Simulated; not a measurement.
**Turning moments in Sr2NiMoO6**

The cell (10 atoms) is Sr2NiMoO6 as a measured crystal structure (space group I4/m). Sizeable forces remain on the atoms, so the positions aren't those of the computed minimum. Source: COD entry 4031530, which need not be the ambient phase.

```
CELL_PARAMETERS angstrom
-2.77470 2.77470 3.94777
2.77470 -2.77470 3.94777
2.77470 2.77470 -3.94777
ATOMIC_POSITIONS crystal
O 0.24260 0.24260 0.00000
O 0.75740 0.75740 0.00000
Ni 0.50000 0.50000 0.00000
Mo 0.00000 0.00000 0.00000
Sr 0.75000 0.25000 0.50000
Sr 0.25000 0.75000 0.50000
O 0.21870 0.26890 0.48760
O 0.26890 0.78130 0.05020
O 0.78130 0.73110 0.51240
O 0.73110 0.21870 0.94980
```

Atoms are numbered from 1 in the order listed.

Theory: development build ahead of 0.2.0, DFT, PBEsol+U, PAW, plane waves, scalar-relativistic.

```
Hubbard term (Dudarev form) : U − J = 6.2 eV on Ni d, on Löwdin-orthonormalised all-electron atomic orbitals
Plane-wave cutoff           : 420 eV
k-point mesh                : 2×2×3 (Γ-centred)
Occupations                 : Gaussian smearing, 0.05 eV
Valence electrons           : 88
```

Moments by site are taken inside atomic spheres; the rest lies between them.

A static U favours moments and orbital order; the result depends on U and need not be the measured state. With one magnetic atom in the cell its copies can only be parallel; orders in a larger cell may lie lower.

The mesh is coarse, so energy differences (and at times their sign) aren't converged. The mesh has less symmetry than the lattice, which lowers the symmetry of the run.

Spins are non-collinear (locally collinear form of the functional); moments are vectors (x, y, z) in μB. Without spin–orbit coupling a common rotation of all moments costs nothing, so only their relative directions matter.

With 8 runs in all, an end need not be the lowest state of the cell.

Launched as:
```sh
dft run input.yaml --threads 4 --pin off --max-ram 9216MiB --backend cpu --events-out ev --progress --plain --runs-dir out
```

Machine: 4 threads of Arm Neoverse V2 (shared host).

A converged run took 12 to 24 s.

```tsv
starting vectors	settings	outcome	final moments	F − F(lowest) (meV/atom)
Ni3 (0.00, 0.00, 2.00), Mo4 (0.00, 0.00, 2.00)	parallel moments along z	converged in 18 iterations	Ni3 (0.00, 0.00, 1.69) μB, a gap of 1.94 eV	0.0
Ni3 (0.00, 0.00, 2.00), Mo4 (0.00, 0.00, -2.00)	opposed moments +- along z	converged in 17 iterations	Ni3 (0.00, 0.00, 1.69) μB, a gap of 1.94 eV	0.0
Ni3 (0.00, 0.00, 2.00), Mo4 (1.73, 0.00, -1.00)	two moments 120 degrees apart	converged in 19 iterations	Ni3 (0.02, 0.00, 1.69) μB, a gap of 1.94 eV	0.0
Ni3 (1.68, -1.02, -0.38), Mo4 (0.71, -1.10, 1.52)	moments in random directions	converged in 19 iterations	Ni3 (1.42, -0.88, -0.29) μB, a gap of 1.94 eV	0.0
Ni3 (0.68, 0.00, 1.88), Mo4 (0.68, 0.00, -1.88)	moments +- canted by 20 degrees	converged in 19 iterations	Ni3 (0.60, 0.00, 1.58) μB, a gap of 1.94 eV	0.0
Ni3 (1.04, 1.67, -0.37), Mo4 (-0.13, 1.60, -1.20)	moments in random directions	converged in 19 iterations	Ni3 (0.87, 1.42, -0.33) μB, a gap of 1.94 eV	0.0
Ni3 (1.00, 0.00, 1.73), Mo4 (-1.00, 0.00, 1.73)	parallel moments fanned out by 30 degrees	converged in 19 iterations	Ni3 (0.82, 0.00, 1.48) μB, a gap of 1.94 eV	0.0
Ni3 (1.11, 0.69, -1.51), Mo4 (0.68, -1.74, 0.72)	moments in random directions, preconditioner LDOS	converged in 21 iterations	Ni3 (0.96, 0.56, -1.28) μB, a gap of 1.94 eV	0.0
```

All converged runs end at the same energy, within 0.2 meV/atom.
